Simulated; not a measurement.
Input:

LiNbO$_{3}$:
```cif
data_Li6Nb6O18
_chemical_formula_sum 'Li6 Nb6 O18'
_space_group_name_H-M_alt 'R-3c :H'
_space_group_IT_number 167
_space_group_name_Hall '-R 3 2"c'
_cell_length_a 5.18442
_cell_length_b 5.18442
_cell_length_c 13.68846
_cell_angle_alpha 90.000
_cell_angle_beta 90.000
_cell_angle_gamma 120.000
loop_
_atom_site_label
_atom_site_type_symbol
_atom_site_symmetry_multiplicity
_atom_site_Wyckoff_symbol
_atom_site_fract_x
_atom_site_fract_y
_atom_site_fract_z
_atom_site_occupancy
Li1 Li 6 a 0.00000 0.00000 0.25000 1
Nb1 Nb 6 b 0.00000 0.00000 0.00000 1
O1 O 18 e 0.37845 0.37845 0.25000 1
```
(The calculation used a cell of 10 atoms; values per cell refer to that cell.)

This is the r²SCAN-relaxed structure.

Task: All from plane-wave PAW r²SCAN, unless another level is named. Estimate the Bader charges.

Result: Li +0.91, Nb +2.92, O -1.28 e.

The first step of the workflow began from a Materials Project structure, measured or hypothetical; the Crystallography Open Database files this formula in space group No. 167, but the cells were not matched. It is not the phase usual at ambient conditions (space group No. 161). The cell was relaxed with r²SCAN under the symmetry of its start; its stability against distortions is not shown here. No spin polarisation was allowed.

Potentials: the later of the program's two PAW sets.
